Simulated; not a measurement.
LaSF:
```
LaSF
1.0
    4.05685     0.00000     0.00000
    0.00000     4.05685     0.00000
    0.00000     0.00000     7.02641
La S F
2 2 2
Cartesian
  0.00000   2.02843   5.39880
  2.02843   0.00000   1.62761
  2.02843   0.00000   4.56397
  0.00000   2.02843   2.46244
  2.02843   2.02843   0.00000
  0.00000   0.00000   0.00000
```

Relaxed with PBE. Special points in fractions of this cell's reciprocal vectors: Γ (0.000, 0.000, 0.000); X (0.000, 0.500, 0.000); M (0.500, 0.500, 0.000); Z (0.000, 0.000, 0.500); R (0.000, 0.500, 0.500); A (0.500, 0.500, 0.500).

Q: List the band energies nearest the valence-band maximum at these points for PBE (plane waves, PAW).

A: In eV from the valence-band maximum; about four levels below and three above (degenerate sets whole), none deeper than 8.9 eV; points with the same levels are listed once.

```
k                          below                          above
-  -----------------------------  -----------------------------
Γ   -1.24 -1.24 -0.06 -0.06 0.00       1.49 2.71 3.15 3.15 3.15
X        -1.58 -1.58 -0.91 -0.91            3.04 3.04 3.30 3.30
M        -1.21 -1.21 -0.50 -0.50            3.02 3.02 3.21 3.21
Z  -1.13 -1.13 -0.67 -0.15 -0.15            2.01 2.18 3.16 3.16
R        -1.52 -1.52 -0.83 -0.83  3.04 3.04 3.28 3.28 3.29 3.29
A        -1.01 -1.01 -0.48 -0.48            3.05 3.05 3.16 3.16
```

Space group P4/nmm. The workflow started from a Materials Project entry (that database holds measured and hypothetical structures alike); the Crystallography Open Database files this formula in space group No. 129, but the cells were not matched. Whether it is the stable phase at ambient conditions was not checked. Symmetry was held in the PBE relaxation; whether a distortion lowers the energy is not shown. Spin–orbit coupling is left out wherever it is not named.

Potentials: the earlier of the program's two PAW sets.
